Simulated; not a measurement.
# YTl: stiffness from a series of strains

```
CELL_PARAMETERS angstrom
3.75100 0.00000 0.00000
0.00000 3.75100 0.00000
0.00000 0.00000 3.75100
ATOMIC_POSITIONS crystal
Y 0.50000 0.50000 0.50000
Tl 0.00000 0.00000 0.00000
```

Atom numbers follow the list: Y1, Tl2.

The cell comes from COD entry 1527195, which wasn't checked; take it as a given geometry.

No spin–orbit coupling, which matters for the heavy atoms here.

Theory: DFT, LDA, all-electron LAPW, scalar-relativistic.

Numerical set-up: a Γ-centred 11×11×11 k mesh, Fermi–Dirac smearing of 0.08 eV, basis error target 0.25 meV/atom, no spin polarisation.

The strain is applied along the Cartesian axes of the cell as listed (the other components stay zero). Fractional coordinates are held (clamped ions).

σ is the change of stress from the unstrained cell, whose pressure is -2.99 GPa (positive in compression); in σ tension is positive, so slopes are stress–strain coefficients at that pressure. In a metal the k mesh adds noise.

Only quantities that a quadratic follows smoothly over the whole series are listed; rougher ones are left out.

| εzz | σzz (GPa) | σxx (GPa) |
| --- | --- | --- |
| -0.0200 | -1.41 | -1.08 |
| 0.0000 | 0.00 | 0.00 |
| 0.0100 | 0.61 | 0.50 |
| 0.0200 | 1.18 | 0.97 |

Fit the series and read off the stiffness at zero strain.

Least-squares fits y = p0 + p1 x + p2 x² to the rows give σzz (GPa): p1 = 64.7, p2 = -280; σxx (GPa): p1 = 51.3, p2 = -140. So C11 = 65 GPa and C12 = 51 GPa, which gives B = (C11 + 2 C12)/3 = 56 GPa.

One run, at εzz = -0.0100, is withheld. Predict its row.

The fits give -0.68, -0.53; the run gave -0.67, -0.53.

Timing: 5 timed runs behind this (inputs of 2 atoms) needed 42 to 54 s of wall time each (median 52 s), on one thread of Arm Neoverse V2. Launch command: `dft run input.yaml --threads 1 --pin off --max-ram 3072MiB --backend cpu --events-out ev --progress --plain --runs-dir out`. The hosts were shared, and the program was a development build.
